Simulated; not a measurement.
YSi2Ru2:
```
YSi2Ru2
1.0
   -2.08939     2.08939     4.79584
    2.08939    -2.08939     4.79584
    2.08939     2.08939    -4.79584
Y Si Ru
1 2 2
Direct
  0.00000   0.00000   0.00000
  0.36824   0.36824   0.00000
  0.63176   0.63176   0.00000
  0.25000   0.75000   0.50000
  0.75000   0.25000   0.50000
```

This is the PBE-relaxed structure.

**Question.** All from PBE in a plane-wave PAW code, unless another level is named. Give the electronic character.

**Answer.** metallic (no gap).

**Question.** Give the density of states at the Fermi level.

**Answer.** 0.47 states/eV per atom (mean over ±0.08 eV).

**Question.** Predict the formation energy from the elements (no fitted shifts).

**Answer.** -0.90 eV/atom.

Space group I4/mmm. The workflow started from a Materials Project entry (that database holds measured and hypothetical structures alike); the Crystallography Open Database files this formula in space group No. 139, but the cells were not matched. Whether it is the stable phase at ambient conditions was not checked. The PBE relaxation kept the symmetry of its start; whether a distortion lowers the energy is not shown. The run is not spin-polarised. The references are the lowest solids computed at this level, not always the standard phases. Scalar-relativistic: spin–orbit coupling is off unless named, which matters more the heavier the elements.

Potentials: the earlier of the program's two PAW sets.
